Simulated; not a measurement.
The relaxed structure here is a generated cell of TaN: the first start was made by a random draw of sites in a space group, and the end was not matched to a known phase here, so it may be hypothetical. Known forms of TaN include space group No. 225.

The end point of a relaxation of TaN. Computed with PBE (plane waves to 420 eV, PAW, scalar-relativistic).

```cif
data_N4Ta4
_chemical_formula_sum 'N4 Ta4'
_space_group_name_H-M_alt 'P 1'
_space_group_IT_number 1
_cell_length_a 5.14629
_cell_length_b 5.36353
_cell_length_c 3.75964
_cell_angle_alpha 90.000
_cell_angle_beta 90.000
_cell_angle_gamma 90.000
loop_
_space_group_symop_operation_xyz
  'x, y, z'
loop_
_atom_site_label
_atom_site_type_symbol
_atom_site_fract_x
_atom_site_fract_y
_atom_site_fract_z
_atom_site_occupancy
N1 N 0.00000 0.50000 0.69186 1
N2 N 0.50000 0.00000 0.80814 1
N3 N 0.00000 0.50000 0.30814 1
N4 N 0.50000 0.00000 0.19186 1
Ta1 Ta 0.70297 0.32465 0.00000 1
Ta2 Ta 0.29703 0.67535 0.00000 1
Ta3 Ta 0.20297 0.17535 0.50000 1
Ta4 Ta 0.79703 0.82465 0.50000 1
```

Problem. Find the space group and the Wyckoff positions (tolerance 0.01 Å).

Solution. Space group Pnnm (No. 58); a = 5.1463 Å, b = 5.3635 Å, c = 3.7596 Å, α = β = γ = 90.00°

```json
[
 {"atom": "N", "site": "4f", "symmetry": "..2", "x": "0.5000", "y": "0.0000", "z": "0.1919"},
 {"atom": "Ta", "site": "4g", "symmetry": "..m", "x": "0.2030", "y": "0.1754", "z": "0.5000"}
]
```

Problem. Give the shortest distances between elements (the closest pairs, up to four, under 3.6 Å).

Solution. N–N 1.44 Å; N–Ta 2.14 Å; Ta–Ta 2.81 Å.

- Volume per atom: 12.97 Å³
- Band gap: no gap (metallic)
- Density of states at the Fermi level: about 0.45 states/eV/atom (0.05 eV Fermi–Dirac broadening, 9×9×12 k-mesh)

The relaxed cell holds bonded N–N pairs (1.44 Å). No spin polarisation in the result.

The run could not lose the symmetry of its start: the end is stationary, and may be a saddle point rather than a minimum.
